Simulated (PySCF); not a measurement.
C2H4Cl2Si2 (SMILES [SiH3]C#C[SiH](Cl)Cl): values from several kinds of calculation

| quantity | value | level | conditions |
|---|---|---|---|
| highest occupied level | -9.88 eV | CAM-B3LYP/def2-TZVP, PySCF | [1] |
| highest occupied level | -7.37 eV | PBE/def2-TZVP, PySCF | [2] |
| highest occupied level | -7.36 eV | PBE/def2-TZVP, PySCF | [1] |
| highest occupied level | -10.96 eV | ωB97X/def2-TZVP, PySCF | [2] |
| orbital gap | 9.68 eV | CAM-B3LYP/def2-TZVP, PySCF | [1] |
| orbital gap | 5.14 eV | PBE/def2-TZVP, PySCF | [1] |
| orbital gap | 5.13 eV | PBE/def2-TZVP, PySCF | [2] |
| orbital gap | 11.69 eV | ωB97X/def2-TZVP, PySCF | [2] |

[1] gas phase, geometry PBE0-D3(BJ)/def2-SVP. [2] gas phase, geometry B3LYP-D3(BJ)/def2-SVP.

Levels differ between rows, so values are not all on one footing.
